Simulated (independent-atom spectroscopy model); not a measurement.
Model calculation of the angle-resolved photoelectron peak ratio of a uniform film on a substrate, with effective attenuation lengths from TPP-2M inelastic mean free paths (nominal band gaps) corrected for elastic scattering by the single-scattering albedo, Dirac-Hartree-Slater cross sections, magic-angle geometry in the dipole approximation. Angles are from the surface normal. Film CdTe (5.59 g/cm³) on SiO₂ (2.2 g/cm³), photon energy 1486.7 eV, peaks Te 3d5/2 (film) and O 1s (substrate).

Attenuation lengths: 1.56 nm for the film peak in the film, 1.61 nm for the substrate peak in the film and 2.59 nm in the substrate.

Problem. The model is R = R∞·[1 − exp(−d/(L_f cos θ))]/exp(−d/(L_s cos θ)), with L_f and L_s the lengths of the film and substrate peaks in the film, and R∞ = 1.164 the ratio of the two bulk signals. How thick is the film?

```
emission angle (°)  film/substrate ratio
                 0                  26.4
                10                  27.7
                20                  32.5
                30                  43.6
                40                  70.9
                45                   100
                50                   158
                55                   286
```

Solution. d = 5.1 nm. At normal emission 1 − exp(−d/L_f) = 0.962 and exp(−d/L_s) = 0.0425, which gives R ≈ 26.4.
